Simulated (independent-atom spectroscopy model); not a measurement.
# CaSi₂Rh₂: ion backscattering

Material: CaSi₂Rh₂, density 6.028 g/cm³ (from a DFT-relaxed cell). Simulated ion backscattering from a thin film (Rutherford cross sections with L'Ecuyer screening, mean atomic weights, no energy loss or resonances); ideal resolution, and atoms about as light as the ion give no peak.

Conditions: 1 MeV ⁴He ions, scattering angle 120°.

```csv
energy (keV),assignment,relative intensity,kinematic factor,cross section (b/sr)
650,Si,9.6,0.6500,1.76
740,Ca,9.9,0.7403,3.62
890,Rh,100.0,0.8898,18.3
```

Task: How do the shares of the listed intensity compare with the atomic fractions?

Result: Rh: 83.7 % of the intensity, 40.0 % of the atoms; Ca: 8.3 % of the intensity, 20.0 % of the atoms; Si: 8.0 % of the intensity, 40.0 % of the atoms. The Rutherford cross section grows roughly as Z².
